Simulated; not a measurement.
The relaxed structure here is a generated cell of BAs: the first start was made by placing the elements on the sites of a structure type, and the end was not matched to a known phase here, so it may be hypothetical. Known forms of BAs include space group No. 216.

The end point of a relaxation of BAs. Space group Pmma (No. 51). Calculation: r2SCAN (plane waves to 500 eV, PAW, scalar-relativistic).

```xyz
4
Lattice="3.3407 0.0000 0.0000 0.0000 3.4127 0.0000 0.0000 0.0000 4.9098" Properties=species:S:1:pos:R:3 pbc="T T T"
B      2.5055     1.7064     2.8582
B      0.8352     1.7064     2.0516
As     2.5055     0.0000     4.0607
As     0.8352     0.0000     0.8491
```

```yaml
volume_per_atom: 13.99 Å³
band_gap: no gap (metallic)
Density of states at the Fermi level: about 0.085 states/eV/atom (0.05 eV Fermi–Dirac broadening, 14×14×10 k-mesh)
shortest_distances: B–B 1.85 Å; As–B 2.09 Å; As–As 2.38 Å
k-mesh: 14×14×10
```

Band energies at high-symmetry points (eV from the Fermi level; labels of this space group; no spin-orbit coupling), from −5 eV up to 2.3 eV:

```tsv
point	energies
Γ	-4.22 -3.80 -0.01 0.09 0.43 1.98 2.08
X	-1.97 -1.97
S	-4.85 -4.85 -3.20 -3.20 -0.52 -0.52
Y	-3.67 -1.70 -1.56
Z	-4.55 -4.20 -3.13 -2.61 -2.47 -2.20 1.89 2.22
U	-1.84 -1.84 -1.49 -1.49 1.82 1.82
R	-4.22 -4.22
T	-2.80 -1.49 -1.40 -0.55 0.80
```

No spin polarisation in the result.

The run could not lose the symmetry of its start; a randomly shaken copy of 8 atoms returns to this structure.
